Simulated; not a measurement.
Question: TeO2 in space group P4_12_12 (No. 92; Te on 4a, O on 8b) is relaxed with r²SCAN in a plane-wave PAW code. What lattice parameters of the conventional cell result?

Answer: a = 4.845 Å, c = 7.704 Å.

These are the values of the symmetrised cell.

Question: Give the free coordinates with the occupied sites.

Answer: In one choice of origin and axes:

| atom | site | symmetry | x | y | z |
|---|---|---|---|---|---|
| Te | 4a | ..2 | 0.5300 | 0.5300 | 0.0000 |
| O | 8b | 1 | 0.2382 | 0.3609 | 0.3160 |

Question: Is it a metal or does it have a gap at this level?

Answer: A gap of 3.43 eV, indirect.

The workflow started from a Materials Project entry (that database holds measured and hypothetical structures alike); the Crystallography Open Database files this formula in space group No. 92, but the cells were not matched. Whether it is the stable phase at ambient conditions was not checked. Symmetry was held in the r²SCAN relaxation; its stability against distortions is not shown here. Spin–orbit coupling is left out wherever it is not named.

Potentials: the later of the program's two PAW sets.
